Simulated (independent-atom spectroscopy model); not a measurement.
**Ce₂Si₃: ion backscattering**

Material: Ce₂Si₃, density 5.351 g/cm³ (from a DFT-relaxed cell). Simulated ion backscattering from a thin film (Rutherford cross sections with L'Ecuyer screening, mean atomic weights, no energy loss or resonances); ideal resolution, and atoms about as light as the ion give no peak.

Conditions: 2 MeV ⁴He ions, scattering angle 160°.

```csv
energy (keV),assignment,relative intensity,kinematic factor,cross section (b/sr)
1146,Si,8.5,0.5731,0.259
1790,Ce,100.0,0.8951,4.58
```

**Question.** How do the shares of the listed intensity compare with the atomic fractions?

**Answer.** Ce: 92.2 % of the intensity, 40.0 % of the atoms; Si: 7.8 % of the intensity, 60.0 % of the atoms. The Rutherford cross section grows roughly as Z².
